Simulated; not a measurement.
# All-electron single point on CaSe3

Structure: CaSe3 in a generated model structure, strained or displaced out of its symmetry, 4 atoms, 22.49 Å³ an atom.

```
Ca Se
1.0
     4.49172   -0.14655   -0.05862
    -0.14655    4.58164    0.21849
    -0.05862    0.21849    4.38716
Ca Se
1 3
Direct
  0.79169 0.20125 0.47646
  0.77620 0.62026 0.04285
  0.29042 0.19400 0.94754
  0.30197 0.73088 0.48423
```

DFT with all electrons, full-potential LAPW; PBE, scalar-relativistic, point nuclei, basis target 0.025 meV an atom. Sampling: 2×2×2 (shift 0.5, 0.5, 0.5) k-points, Fermi–Dirac smearing of 0.15 eV. No spin polarisation. This is a sparse mesh, and the values belong to it. Atoms are numbered as listed.

What forces and stress does this run give?


Forces (eV/Å): Ca1 (0.138, -1.089, 1.084); Se2 (-0.033, 1.764, -1.350); Se3 (-0.051, -0.075, 0.388); Se4 (-0.054, -0.600, -0.122).

Stress tensor (GPa, compression positive), pressure 3.49 GPa:
```
 0.68 -1.72  1.54
-1.72  6.54 -1.83
 1.54 -1.83  3.24
```

Timing: the PBE single point behind this (4 atoms in its input) took 73 s on one thread (processor not recorded). Command: `dft run in.yaml --backend cpu --pin off --plain --threads 1 --events-out e.ndjson --runs-dir o`. The host was shared, so the time is rough. The program was a development build.
